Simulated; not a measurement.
ZnS in Fm-3m

Space group Fm-3m (No. 225); a = 5.078 Å, b = 5.078 Å, c = 5.078 Å, α = 90.00°, β = 90.00°, γ = 90.00°

| atom | site | symmetry | x | y | z |
|---|---|---|---|---|---|
| Zn | 4a | m-3m | 0.0000 | 0.0000 | 0.0000 |
| S | 4b | m-3m | 0.5000 | 0.5000 | 0.5000 |

The cell is strained by -2 % along [100]; perpendicular directions and fractional coordinates are kept.

Problem. What space group results, and how do the sites split?

Solution. Tetragonal, point group 4/mmm (order 16, from 48), Pearson symbol tI4. Geometry alone; nothing is said of energy. Sites in one of the equivalent settings:

Space group I4/mmm (No. 139); a = 3.5906 Å, b = 3.5906 Å, c = 4.9764 Å, α = 90.00°, β = 90.00°, γ = 90.00°

| atom | site | symmetry | x | y | z |
|---|---|---|---|---|---|
| Zn | 2a | 4/mmm | 0.0000 | 0.0000 | 0.0000 |
| S | 2b | 4/mmm | 0.0000 | 0.0000 | 0.5000 |

Cell and atoms are relaxed ones (HSE06, not spin-polarised, no dispersion term). The cell is a decorated prototype, which may or may not be a known phase. Worked out with spglib and pymatgen to 0.01 Å.
